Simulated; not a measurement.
Interlayer sliding in a free bilayer taken from bulk MoS$_{2}$ (2H-MoS2 type, space group P6_3/mmc): the upper half of the atoms below is shifted in the plane.

```xyz
6
Lattice="3.1494 0.0000 0.0000 1.5747 2.7274 0.0000 0.0000 0.0000 24.1767" Properties=species:S:1:pos:R:3 pbc="T T T"
S      1.5747     0.9091     7.4900
Mo     3.1494     1.8183     9.0584
S      1.5747     0.9091    10.6252
S      3.1494     1.8183    13.5516
Mo     1.5747     0.9091    15.1184
S      3.1494     1.8183    16.6868
```

In-plane vectors a = (3.149, 0.000) Å, b = (1.575, 2.727) Å, area 8.59 Å². The shift is s times the vector a (length 3.149 Å), so s = 1 restores the start. Atoms relax along the normal only. γ = [E(shift) − E(0)] / area.

Computed with PBE-D3(BJ) (plane waves to 420 eV, PAW, scalar-relativistic). k mesh 12×12×1 (Γ-centred), Fermi-Dirac smearing 0.05 eV. Energies are extrapolated to zero smearing. MoS2 is run without spin polarisation. MoS2 was relaxed with its symmetry unable to fall. γ is measured from zero shift.

```
s      γ (mJ/m²)
-----  ---------
0.000          0
0.083         11
0.167         38
0.250         69
0.333         93
0.417        109
0.500   withheld
0.583        109
0.667         93
0.750         69
0.833         38
0.917         11
```

Q: Fit a Fourier form (three harmonics of 1 − cos and sin) to the given rows and predict γ at s = 0.500.

A: Least squares on the 11 given rows: γ = (56.5)·[1 − cos(2πs)] + (5.8)·[1 − cos(4πs)] + (0.7)·[1 − cos(6πs)], in mJ/m²; root-mean-square residual 0.3 mJ/m². At 0.500 the fit gives 114 mJ/m²; the calculation gives 113 mJ/m², so the interpolation is off by 1 (+0.9 %). 

(The slope of γ gives the shear force per area between the displaced halves; near zero shift its curvature is an elastic stiffness.)
